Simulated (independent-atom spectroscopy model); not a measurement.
# CeB₂Rh₃: neutron scattering length density

Material: CeB₂Rh₃, density 9.761 g/cm³ (from a cell in the Crystallography Open Database). Calculated from tabulated bound coherent scattering lengths (real part) and cross sections, with absorption scaled as 1/v; nuclear scattering only. The compound holds a resonant absorber, so the scattering length and the 1/v rule are uncertain.

Wavelength 4 Å.

```
Scattering length density                                : 4.14 × 10⁻⁶ Å⁻²
Absorption coefficient                                   : 54.7 cm⁻¹
Incoherent coefficient                                   : 0.0537 cm⁻¹
N × coherent cross section (no crystal structure)        : 0.288 cm⁻¹
1/e length, absorption and incoherent                    : 0.183 mm
X-ray scattering length density at Cu Kα (rₑNΣf₁, Henke) : 71.0 × 10⁻⁶ Å⁻²
```
